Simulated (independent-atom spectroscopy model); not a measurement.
X-ray reflectivity of VO₂ / WO₃ / HfO₂ / TaN / SrTiO₃

Model calculation of the specular X-ray reflectivity by Parratt recursion with Névot-Croce roughness and Henke factors; no beam divergence or background; θ is the grazing angle of incidence, not 2θ. Photon energy 10000 eV; layers from the top.

```
 layer  density (g/cm³)  thickness (nm)  roughness of its top (nm)
   VO₂             3.89            2.26                       0.62
   WO₃             7.05            3.28                       0.32
  HfO₂             8.61            42.9                       0.54
   TaN            14.15             1.8                        0.6
SrTiO₃             5.12       substrate                       0.19
```

(θ (°), log₁₀ R): (0.070, -0.01), (0.090, -0.02), (0.110, -0.02), (0.130, -0.03), (0.150, -0.03), (0.170, -0.04), (0.190, -0.05), (0.210, -0.06), (0.230, -0.08), (0.250, -0.11), (0.270, -0.17), (0.290, -0.31), (0.310, -0.62), (0.330, -1.00), (0.350, -1.23), (0.370, -1.67), (0.390, -1.65), (0.410, -2.45), (0.430, -2.05), (0.450, -2.42), (0.470, -3.00), (0.490, -2.34), (0.510, -3.23), (0.530, -2.75), (0.550, -2.51), (0.570, -3.62), (0.590, -2.75), (0.610, -2.56), (0.630, -3.48), (0.650, -2.94), (0.670, -2.60), (0.690, -3.17), (0.710, -3.35), (0.730, -2.74), (0.750, -2.97), (0.770, -3.75), (0.790, -3.00), (0.810, -2.96), (0.830, -3.50), (0.850, -3.35), (0.870, -3.12), (0.890, -3.35), (0.910, -3.49), (0.930, -3.34), (0.950, -3.45), (0.970, -3.49), (0.990, -3.41), (1.010, -3.62), (1.030, -3.67), (1.050, -3.42)

The reflectivity stays below one half from 0.29° on. Away from its ends the grid shows 11 minima deeper than 0.02 in log₁₀ R, and log₁₀ R is -3.4 at 1.05°. Above the critical angle this step would barely resolve the fastest fringes.
